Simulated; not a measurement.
hypothetical CrGe (rock salt)

```xyz
2
Lattice="0.0000 2.4666 2.4666 2.4666 0.0000 2.4666 2.4666 2.4666 0.0000" Properties=species:S:1:pos:R:3 pbc="T T T"
Ge     0.0000     0.0000     0.0000
Cr     2.4666     2.4666     2.4666
```

Equation-of-state scan: isotropic scaling of the cell above, V₀ being its volume. Symmetry pins the atoms to their sites.

All values below come from PBEsol (plane waves to 420 eV, PAW, scalar-relativistic). k mesh 17×17×17 (Γ-centred), Fermi-Dirac smearing 0.05 eV. E stands for the smeared free energy. Stress and pressure are positive under compression. CrGe was placed on the rocksalt prototype; in this space group it isn't among the measured cells at hand, so it is a hypothetical phase, unless it forms under other conditions. CrGe was relaxed with its symmetry unable to fall. Relaxed CrGe ends ferromagnetic. The magnetic order is the one the run started from; other orders were not tried. ΔE is measured from the relaxed starting cell. The last digit holds for this mesh only.

| V (Å³/atom) | ΔE (meV/atom) |
|---|---|
| 13.507 | 71.7 |
| 13.807 | 44.1 |
| 14.107 | 23.8 |
| 14.408 | withheld |
| 14.708 | 2.5 |
| 15.008 | 0.0 |
| 15.308 | 2.3 |
| 15.608 | 8.7 |
| 15.908 | 18.9 |
| 16.209 | 32.3 |
| 16.509 | 48.6 |

**Question.** Fit a third-order Birch-Murnaghan form (E₀, V₀, B₀, B₀′ free) to the given rows and predict ΔE at V = 14.408.

**Answer.** Least squares on the 10 given rows: ΔE = E₀ + (9V₀B₀/16)·y²·[2 + (B₀′ − 4)y], y = (V₀/V)^(2/3) − 1, with V₀ = 15.008 Å³/atom, B₀ = 124.7 GPa (160.2 GPa = 1 eV/Å³; the term in eV is multiplied by 1000), B₀′ = 4.81, E₀ = 0.06 meV/atom; root-mean-square residual 0.04 meV/atom. At 14.408 the fit gives 10.2 meV/atom; the calculation gives 10.2 meV/atom, the same to the digits shown. For the pressure the fit gives 5.6 GPa against the computed 5.6 GPa.

(A scan under strain: stresses follow from slopes of the energy per volume, elastic moduli from its curvatures.)
